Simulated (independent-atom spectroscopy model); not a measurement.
Calculated thin-foil intensities (RBEB ionisation, xraylib yields and rates) for an ideal detector. Only a fixed set of main lines is modelled (Kα, Kβ; from Sc Lℓ, Lη, Lα, Lβ1-4,6,15, Lγ1-3; from Gd Mα and Mβ, which are rough), and Siegbahn partners within 80 eV are merged at their weighted mean. Lines under 0.5 % are left out. Conditions: 80 keV beam, spectrum up to 20 keV.

Q: Which composition gives this spectrum?

```
energy (keV)  relative intensity
       0.556                 3.8
       0.568                 1.1
       0.637                28.6
       0.648                 8.8
       0.678                 8.8
       0.693                 2.3
       0.720                 1.7
       0.776                99.8
       0.791                28.5
       0.866                 5.5
       1.037                 2.6
       1.068                 1.0
       1.188                54.1
       1.219                22.8
       1.291                 3.0
       5.895                38.5
       6.490                 5.2
       6.925               100.0
       7.649                13.5
       9.876                35.8
      10.980                 5.1
```

In this model the signal per atom, relative to the largest, is 0.889 for the peak at 5.895, 0.841 for the peak at 6.925, 1.00 for the peak at 1.188.

A. MnCoGe
B. Mn₃Co₄Ge₆
C. Mn₂Co₁₁Ge₃
D. Mn₄Co₁₁Ge₅

A: D. Assignments: 0.556 Mn Lℓ, 0.568 Mn Lη, 0.637 Mn Lα1,2, 0.648 Mn Lβ1, 0.678 Co Lℓ, 0.693 Co Lη, 0.720 Mn Lβ3,4, 0.776 Co Lα1,2, 0.791 Co Lβ1, 0.866 Co Lβ3,4, 1.037 Ge Lℓ, 1.068 Ge Lη, 1.188 Ge Lα1,2, 1.219 Ge Lβ1, 1.291 Ge Lβ3,4, 5.895 Mn Kα1,2, 6.490 Mn Kβ1,3, 6.925 Co Kα1,2, 7.649 Co Kβ1,3, 9.876 Ge Kα1,2, 10.980 Ge Kβ1,3. Intensity over signal per atom gives Mn 38.5/0.889 ≈ 43, Co 100.0/0.841 ≈ 120, Ge 54.1/1.00 ≈ 54, in the ratio 4 : 11 : 5.
